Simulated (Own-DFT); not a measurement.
# Shaking the atoms of twinned zincblende GaAs, 48 atoms (As24Ga24)

These are calculations, not measurements. The program, named Own-DFT, is a retired in-house plane-wave density functional code that no person has reviewed. Each row is one single-point run on a periodic cell that was not relaxed, without spin or spin-orbit coupling.

Settings of every run: PBE; PseudoDojo norm-conserving scalar-relativistic files; cutoff 42 hartree; 4 x 4 x 2 k mesh centred on Gamma; Fermi-Dirac smearing of 0.1 eV.

Known limits: forces on such cells moved up to 12 meV/angstrom on a denser k mesh; stress not checked against mesh or cutoff.

Cell vectors in Å: (5.653, -5.653, 0.000); (0.000, 5.653, -5.653); (11.307, 11.307, 11.307). In each run every atom was moved at random and independently from its ideal site; u is the rms move along one axis. E is the free energy for each atom above the fitted value at u = 0, and F the rms of the force components.

| run | u (Å) | E (meV/atom) | F (eV/Å) | largest force (eV/Å) | P (GPa) |
|---|---|---|---|---|---|
| 1 | 0.0295 | 15.2 | 0.403 | 1.20 | 3.60 |
| 2 | 0.0310 | 15.5 | 0.410 | 1.57 | 3.58 |
| 3 | 0.0582 | 47.5 | 0.686 | 2.05 | 3.96 |
| 4 | 0.0584 | 52.8 | 0.754 | 2.67 | 4.08 |
| 5 | 0.0590 | 52.6 | 0.753 | 2.84 | 4.03 |
| 6 | 0.0978 | 160.4 | 1.423 | 4.67 | 5.60 |
| 7 | 0.1042 | ? | ? | ? | ? |
| 8 | 0.1053 | 199.0 | 1.609 | 8.00 | 5.87 |

## Worked fit

For small independent moves the energy grows as E = (3/2) K u², with K the mean stiffness felt by one atom. The runs with u up to 0.11 Å give K = 10.8 ± 0.6 eV/Å², with residuals divided by u² + 0.0006 Å², since the noise grows with the moves. The scatter is 4.0 meV/atom at u = 0.05 Å. The forces follow F = G u with G = 13.5 eV/Å²; no force at u = 0 is resolved. G exceeds K because the moves of its neighbours add to the force on an atom, and stiffness differs between atoms. The pressure follows P = 3.30 + 232 u² GPa: at fixed volume, shortened bonds push harder than stretched ones pull.

## Withheld run

Question: what energy and rms force should run 7 give?

The fit gives 175 ± 17 meV/atom and about 1.41 eV/Å. The calculation gave 161.0 meV/atom and 1.336 eV/Å.
